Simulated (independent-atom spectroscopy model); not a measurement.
Model calculation of the angle-resolved photoelectron peak ratio of a uniform film on a substrate, with effective attenuation lengths from TPP-2M inelastic mean free paths (nominal band gaps) corrected for elastic scattering by the single-scattering albedo, Dirac-Hartree-Slater cross sections, magic-angle geometry in the dipole approximation. Angles are from the surface normal. Film B₄C (2.42 g/cm³) on Si (2.33 g/cm³), photon energy 1486.7 eV, peaks B 1s (film) and Si 2s (substrate).

Attenuation lengths: 2.94 nm for the film peak in the film, 3.01 nm for the substrate peak in the film and 2.75 nm in the substrate.

**Question.** The model is R = R∞·[1 − exp(−d/(L_f cos θ))]/exp(−d/(L_s cos θ)), with L_f and L_s the lengths of the film and substrate peaks in the film, and R∞ = 1.138 the ratio of the two bulk signals. How thick is the film?

```
emission angle (°)  film/substrate ratio
                 0                 0.139
                10                 0.142
                20                 0.149
                30                 0.162
                40                 0.185
                45                 0.202
                50                 0.224
                55                 0.253
```

**Answer.** d = 0.34 nm. At normal emission 1 − exp(−d/L_f) = 0.109 and exp(−d/L_s) = 0.893, which gives R ≈ 0.139.
